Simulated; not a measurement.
Given:

Si3N4:
```cif
data_N8Si6
_chemical_formula_sum 'Si6 N8'
_space_group_name_H-M_alt 'P63/m'
_space_group_IT_number 176
_space_group_name_Hall '-P 6c'
_cell_length_a 7.62466
_cell_length_b 7.62466
_cell_length_c 2.91047
_cell_angle_alpha 90.000
_cell_angle_beta 90.000
_cell_angle_gamma 120.000
loop_
_atom_site_label
_atom_site_type_symbol
_atom_site_symmetry_multiplicity
_atom_site_Wyckoff_symbol
_atom_site_fract_x
_atom_site_fract_y
_atom_site_fract_z
_atom_site_occupancy
Si1 Si 6 h 0.23242 0.40638 0.25000 1
N1 N 2 c 0.33333 0.66667 0.25000 1
N2 N 6 h 0.33000 0.02963 0.25000 1
```

This is the PBEsol-relaxed structure.

**Question.** All from DFT-PBEsol with PAW potentials, unless another level is named. Estimate the Born charges (a third of the trace).

**Answer.** Si +3.37, N -2.55 to -2.52 e.

**Question.** Next, the static dielectric constant ε0 (ions relaxed, cell fixed)?

**Answer.** 8.28 (xx = yy), 8.24 (zz).

**Question.** Predict the electronic dielectric constant ε∞ (DFPT).

**Answer.** 4.29 (xx = yy), 4.37 (zz).

Space group P6_3/m. The cell was relaxed with PBEsol under the symmetry of its start; of distortions, only those at the zone centre were tested.

Potentials: the later of the program's two PAW sets.
